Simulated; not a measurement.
CsNiPdF₅:
```xyz
16
Lattice="-3.2292 3.7645 5.2691 3.2292 -3.7645 5.2691 3.2292 3.7645 -5.2691" Properties=species:S:1:pos:R:3 pbc="T T T"
Cs     0.0000     1.8823     6.5141
Cs     3.2292     1.8823    -1.2449
Ni     0.0000     0.0000     0.0000
Ni     0.0000     3.7645     0.0000
Pd    -1.6146     1.8823     2.6346
Pd     1.6146     1.8823     2.6346
F      1.7599     0.4758     4.0126
F      1.4693     3.2887     1.2566
F     -1.7599     3.2887     4.0126
F      4.9891     0.4758     1.2566
F      1.7599    -0.4758     6.5257
F      1.4693     4.2404    -1.2566
F      1.4693     0.4758     1.2566
F      1.7599     3.2887     4.0126
F      0.0000     5.6468     0.7293
F      3.2292    -1.8823     4.5399
```
The run started spin-polarised and ended ferromagnetic, with a final moment of −4 μB per cell (↓ is the majority spin).

Relaxed with r²SCAN. Special points in fractions of this cell's reciprocal vectors: Γ (0.000, 0.000, 0.000); X (0.500, 0.500, -0.500); F2 (0.344, 0.656, -0.344); Σ0 (-0.344, 0.344, 0.344); Y0 (0.378, -0.378, 0.378); U0 (0.622, 0.378, -0.378); R (0.000, 0.500, 0.000); W (0.250, 0.250, 0.250); S (0.500, 0.000, 0.000); T (0.000, 0.000, 0.500).

Task: List the band energies nearest the valence-band maximum at these points for the unnamed program at the r²SCAN level (PAW).

Result: In eV from the valence-band maximum; about four levels below and three above (degenerate sets whole), none deeper than 8.9 eV; points with the same levels are listed once.

| k | below | above |
|---|---|---|
| Γ ↑ | -0.98 -0.70 -0.64 -0.09 | 1.09 1.16 2.34 |
| X ↑ | -1.04 -0.87 -0.72 -0.15 | 1.08 1.50 2.34 |
| F2 ↑ | -1.01 -0.84 -0.71 -0.71 | 1.07 1.41 2.36 |
| Y0 ↑ | -0.99 -0.88 -0.77 -0.15 | 1.11 1.42 2.46 |
| R ↑ | -0.98 -0.94 -0.81 -0.67 | 1.11 1.30 2.37 |
| W ↑ | -0.92 -0.92 -0.85 -0.85 | 1.20 1.20 2.67 2.67 |
| S ↑ | -0.92 -0.84 -0.83 -0.13 | 1.17 1.23 2.73 |
| T ↑ | -0.95 -0.95 -0.82 -0.82 | 1.20 1.20 2.73 2.73 |
| Γ ↓ | -0.93 -0.90 -0.90 0.00 | 1.25 1.61 3.73 |
| X ↓ | -1.22 -1.21 -1.00 -0.18 | 1.00 1.42 5.19 |
| F2 ↓ | -1.29 -1.26 -0.98 -0.77 | 1.06 1.46 5.13 |
| Y0 ↓ | -1.15 -1.14 -1.10 -0.15 | 1.12 1.34 5.18 |
| R ↓ | -1.23 -1.22 -1.11 -0.92 | 1.22 1.42 5.08 |
| W ↓ | -1.23 -1.23 -1.13 -1.13 | 1.29 1.29 5.23 5.23 |
| S ↓ | -1.22 -1.21 -0.92 -0.12 | 1.20 1.37 5.01 |
| T ↓ | -1.30 -1.30 -1.08 -1.08 | 1.30 1.30 5.15 5.15 |

Space group Imma. The workflow started from a Materials Project entry (that database holds measured and hypothetical structures alike); the Crystallography Open Database copy checked does not list it. Whether it is the stable phase at ambient conditions was not checked. The cell was relaxed with r²SCAN under the symmetry of its start; whether a distortion lowers the energy is not shown. Spin order of the final state: ferromagnetic, chosen from 3 collinear starts compared on coarse meshes (ties went to the first, and starts can fall back to one state), not a proven ground state: the antiferromagnetic start ended slightly lower in energy in that comparison. The program gave a warning on the electronic state, which may not be the lowest. No Hubbard U is applied. Point labels follow the body-centred orthorhombic cell of the run. Spin–orbit coupling is left out wherever it is not named.

Potentials: the later of the program's two PAW sets.
